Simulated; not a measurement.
ZnSe (zinc blende, space group No. 216), the unnamed program at the PBEsol level (PAW): ε∞ = 7.43, cell volume 44.70 Å³. Infrared-active transverse modes:

```csv
ω_TO (cm⁻¹),oscillator strength S_xx (e²/amu)
208.8,0.1134
```

### Question
Compute the static dielectric constant.

### Answer
Each mode adds (4.921e7/V) S/ω²: 2.86. So ε0 = 10.3.

### Question
What LO frequency does the Lyddane–Sachs–Teller relation give?

### Answer
ω_LO = ω_TO √(ε0/ε∞) = 246 cm⁻¹.

Space group F-43m (zinc blende). The cell was relaxed with PBEsol under the symmetry of its start; phonons on a q-mesh show no instability. Scalar-relativistic: spin–orbit coupling is off unless named, which matters more the heavier the elements.

Potentials: the earlier of the program's two PAW sets. The files were generated under PBE; for other functionals the program regenerates the frozen cores, and for LDA and PBEsol the local potential too.
